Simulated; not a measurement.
AgI (zinc blende, F-43m), the unnamed program at the r²SCAN level (PAW), all energies at zero smearing, with the estimated change up to a 700 eV cutoff added, with one set of potentials and settings (totals compare only within such a set). Cell of 2 atoms (1 Ag, 1 I): -15132.586 eV.

```json
[
 {"element": "Ag", "reference phase": "R-3m, 3 atoms in the cell", "E (eV/atom)": "-7603.9440"},
 {"element": "I", "reference phase": "Cmce, 4 atoms in the cell", "E (eV/atom)": "-7528.0245"}
]
```

Formation energy per atom, worked out: (-15132.586 − 1×(-7603.9440) − 1×(-7528.0245))/2 = -0.309 eV/atom (-30 kJ per mol of atoms), at 0 K, without zero-point energy or fitted corrections.

The cell was relaxed with r²SCAN under the symmetry of its start; phonons on a q-mesh show no instability. The run is not spin-polarised. The references are the lowest solids computed at this level, not always the standard phases. Spin–orbit coupling is left out wherever it is not named.

Potentials: the later of the program's two PAW sets.
